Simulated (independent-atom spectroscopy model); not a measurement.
## Angle-resolved photoemission from 0.67 nm Pd on Si

Model calculation of the angle-resolved photoelectron peak ratio of a uniform film on a substrate, with effective attenuation lengths from TPP-2M inelastic mean free paths (nominal band gaps) corrected for elastic scattering by the single-scattering albedo, Dirac-Hartree-Slater cross sections, magic-angle geometry in the dipole approximation. Angles are from the surface normal. Film Pd (10.97 g/cm³) on Si (2.33 g/cm³), photon energy 1486.7 eV, peaks Pd 3d5/2 (film) and Si 2s (substrate).

Attenuation lengths: 1.26 nm for the film peak in the film, 1.43 nm for the substrate peak in the film and 2.75 nm in the substrate.

The ratio is R = R∞·[1 − exp(−d/(L_f cos θ))]/exp(−d/(L_s cos θ)), with L_f and L_s the first two lengths and R∞ = 5.579 the ratio of the bulk signals, which holds the third.

```
emission angle (°)  film/substrate ratio
                 0                  3.68
                10                  3.75
                20                  3.97
                30                  4.40
                40                  5.15
                45                  5.73
                50                  6.52
                55                  7.64
```
